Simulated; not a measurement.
A run. Input:

Input:
```yaml
crystal:
  lattice:
    - [3.5714728164, 0.0, 0.0]
    - [-1.7857364082, 3.0929861879, 0.0]
    - [0.0, 0.0, 3.3769180749]
  atoms:
    - { symbol: C, position: [0.232598841, 0.465197682, 0.25] }
    - { symbol: C, position: [0.534802318, 0.767401159, 0.5833333333] }
    - { symbol: C, position: [0.232598841, 0.767401159, 0.9166666667] }
    - { symbol: C, position: [0.767401159, 0.534802318, 0.75] }
    - { symbol: C, position: [0.465197682, 0.232598841, 0.0833333333] }
    - { symbol: C, position: [0.767401159, 0.232598841, 0.4166666667] }
kpoints:
  mp_grid: { grid: [9, 9, 8] }
  band_path:
    path:
      - [[0.0, 0.0, 0.0], [0.5, 0.0, 0.0], [0.3333333333, 0.3333333333, 0.0], [0.0, 0.0, 0.0], [0.0, 0.0, 0.5], [0.5, 0.0, 0.5], [0.3333333333, 0.3333333333, 0.5], [0.0, 0.0, 0.5]]  # Γ-M-K-Γ-A-L-H-A
      - [[0.5, 0.0, 0.5], [0.5, 0.0, 0.0]]  # L-M
      - [[0.3333333333, 0.3333333333, 0.5], [0.3333333333, 0.3333333333, 0.0]]  # H-K
      - [VBM, CBM]
    npoints: 12
basis: { xc_grid: 2 }
hamiltonian:
  xc: pbe
  pseudopotentials: { paw: { folder: ./paw }, kind: paw }
scf:
  n_extra_bands: 12
  convergence: { dr2_threshold: 0.0000000001 }
  occupations: { method: fixed }
checkpoint: { write: static.run }
output:
  forces: true
  stress: true
  eigenvalues: true
  cutoff_correction: 700 eV
  dos:
    e_range: [-15.0, 12.0]
    de: 0.05
    nscf_kmesh: { grid: [14, 14, 12] }
    projected: { site_lists: { cell: [C] } }
```

Output (shortened):

```
Pseudopotential: C, paw, valence charge 4
Functional definition: PBE
Crystal: 6 atoms, lattice volume = 37.303 Å³
Basis set: ecut = 420 eV, 737 PW (Γ), exchange–correlation on 48×48×48 points (8 copies of the dense FFT grid, shifted against one another)
Bands: 24, of which v1, the nominal top of the filled ones, is band 12 counted from 1 (11 counted from 0)
Symmetry: 12 space group operations
Space group: P6122 (ITA 178), of the structure as read, at distance tolerance 3.3e-5 Å
k-points: 60 of 648 (time reversal used)
SCF iter   1: F=—  HF=-1506.167078 eV  |F-HF|=—  |Δ(HF+E_count)|=         —  Δρ=1.31e-1  dr2=5.22e0  ethr=3.10e-3  ⟨swp⟩=4.2  Hψ=5678  notcnv=0  defer=535
preconditioner: auto → none
SCF iter   2: F=—  HF=-1504.351080 eV  |F-HF|=—  |Δ(HF+E_count)|=    1.82e0  Δρ=5.06e-2  dr2=6.39e-1  ethr=3.10e-3  ⟨swp⟩=2.0  Hψ=2813  notcnv=0  defer=510
SCF iter   3: F=—  HF=-1504.187603 eV  |F-HF|=—  |Δ(HF+E_count)|=   1.63e-1  Δρ=6.89e-3  dr2=6.23e-3  ethr=2.66e-3  ⟨swp⟩=3.0  Hψ=1899  notcnv=0  defer=596
SCF iter   4: F=—  HF=-1504.189084 eV  |F-HF|=—  |Δ(HF+E_count)|=   1.48e-3  Δρ=9.70e-4  dr2=1.46e-4  ethr=2.60e-5  ⟨swp⟩=2.5  Hψ=1486  notcnv=0  defer=600
SCF iter   5: F=—  HF=-1504.189157 eV  |F-HF|=—  |Δ(HF+E_count)|=   7.28e-5  Δρ=9.98e-5  dr2=1.02e-6  ethr=6.10e-7  ⟨swp⟩=2.3  Hψ=1855  notcnv=0  defer=599
SCF iter   6: F=—  HF=-1504.189194 eV  |F-HF|=—  |Δ(HF+E_count)|=   3.71e-5  Δρ=6.91e-6  dr2=1.69e-8  ethr=4.23e-9  ⟨swp⟩=2.0  Hψ=2119  notcnv=0  defer=371
SCF iter   7: F=-1504.189194 eV  HF=-1504.189194 eV  |F-HF|=1.38e-10  |Δ(HF+E_count)|=   4.79e-9  Δρ=6.05e-7  dr2=7.25e-11  ethr=1.00e-12  ⟨swp⟩=9.9  Hψ=9362  notcnv=0
SCF 1 converged in 7 iterations: F = -1504.189194 eV  dr2 = 7.25e-11
NSCF: frozen V_eff on 28 k-points
NSCF: frozen V_eff on 28 k-points
NSCF: frozen V_eff on 28 k-points
NSCF: frozen V_eff on 28 k-points
NSCF: frozen V_eff on 16 k-points
NSCF: frozen V_eff on 11 k-points
NSCF: frozen V_eff on 17 k-points
NSCF: frozen V_eff on 19 k-points
NSCF: frozen V_eff on 14 k-points
NSCF: frozen V_eff on 14 k-points
NSCF: frozen V_eff on 7 k-points
NSCF: frozen V_eff on 9 k-points
NSCF: frozen V_eff on 7 k-points
NSCF: frozen V_eff on 2 k-points
NSCF: frozen V_eff on 3 k-points
NSCF: frozen V_eff on 124 k-points
NSCF: frozen V_eff on 168 k-points
SCF converged after 7 iterations
Free energy (F): -1504.189194 eV
Harris-Foulkes:  -1504.189194 eV  (|F-HF|=1.38e-10)
Internal energy: -1504.189194 eV  (E = F + TS)
E sigma→0 (E₀):  -1504.189194 eV
Estimated correction to a cutoff of 700 eV: -0.012185 eV
Fermi energy:    9.840712 eV
--- Per-component energies (eV) ---
  E_band       = 73.024564
  E_kinetic    = 534.852153
  E_local      = -446.973117  (includes V_loc(G=0)·N_el)
  E_nonlocal   = 138.505850
  E_hartree    = 122.179321
  E_xc         = -285.261138
  E_vxc        = -352.111866  (∫ρ·V_xc dr)
  E_paw        = -599.337932  (= ΣΔE_a)
  E_vpaw       = -45.607131  (= ΣTr[D̂ρ^β])
  E_aug_tail   = 0.000115  (compensation charges beyond the density's cutoff)
  E_ewald      = -968.154448
  E_smearing   =  0.000000  (= −TS)
  E_closure    =  0.000000  (closes the sum)
  Σ components = -1504.189194   (vs F -1504.189194, Δ=0.00e0)
  [band-id]    e_kinetic+e_local+e_nonlocal+2·e_hartree+e_vxc+e_vpaw+e_augmentation_tail = 73.024647   (vs E_band 73.024564, Δ=8.27e-5)
--- Forces (eV/Å), atoms counted from 1 ---
  atom   1  C      0.00000000     0.00000637     0.00000000
  atom   2  C     -0.00000551    -0.00000318     0.00000000
  atom   3  C      0.00000551    -0.00000318     0.00000000
  atom   4  C      0.00000000    -0.00000637     0.00000000
  atom   5  C      0.00000551     0.00000318     0.00000000
  atom   6  C     -0.00000551     0.00000318     0.00000000
  max |Σ_I F_I| component: 1.63e-16 eV/Å
--- Stress (GPa, compression-positive) ---
        0.026994       0.000000       0.000000
        0.000000       0.026994       0.000000
        0.000000       0.000000       0.028582
  P = ⅓ Tr σ = 0.0275 GPa (0.275 kbar)
--- Band table (eV; the first three rows and the last of 60) ---
  k-point 0: bands = ["-9.1429", "0.0506", "0.0506", "1.0629", "1.4717", "1.4717", "5.7002", "5.9419", "5.9419", "7.4412", "8.3855", "8.3855", "15.4313", "15.4313", "16.2640", "20.4753", "20.9444", "20.9444", "22.4716", "22.4716", "23.9301", "27.3205", "27.3205", "27.7471"]
  k-point 1: bands = ["-8.9836", "-1.8340", "1.1953", "1.5821", "1.6317", "1.8189", "5.7373", "5.8068", "6.1273", "7.0869", "7.2346", "9.0323", "14.2294", "16.0474", "17.2089", "20.3831", "20.4724", "21.0086", "22.1465", "24.4247", "24.8134", "26.2924", "27.7322", "27.9142"]
  k-point 2: bands = ["-8.5075", "-3.6411", "1.5850", "1.9499", "2.0465", "3.1556", "5.7844", "5.8231", "5.9267", "6.2074", "6.2480", "8.9456", "14.1847", "15.6380", "17.6674", "20.3258", "20.5536", "22.3779", "23.6182", "25.1702", "25.6534", "26.9306", "27.6514", "28.0444"]
  k-point 59: bands = ["-3.8426", "-3.8426", "-3.4554", "-3.4554", "0.5890", "0.5890", "7.8357", "7.8357", "8.4552", "8.4552", "9.1259", "9.1259", "19.6658", "19.6658", "20.8431", "20.8431", "21.1981", "21.1981", "22.4621", "22.4621", "22.8056", "22.8056", "26.2176", "26.2176"]
```

Cost: around 24 core-seconds (rough) on shared cores.

Space group P6_122. The start of the workflow was typed in or built on a structure type; neither database checked (COD, Materials Project) lists it. It is not the phase usual at ambient conditions (space group No. 194, 227). The cell was relaxed with PBE under the symmetry of its start; whether a distortion lowers the energy is not shown.

Potentials: the earlier of the program's two PAW sets.

The program is a plane-wave DFT code.
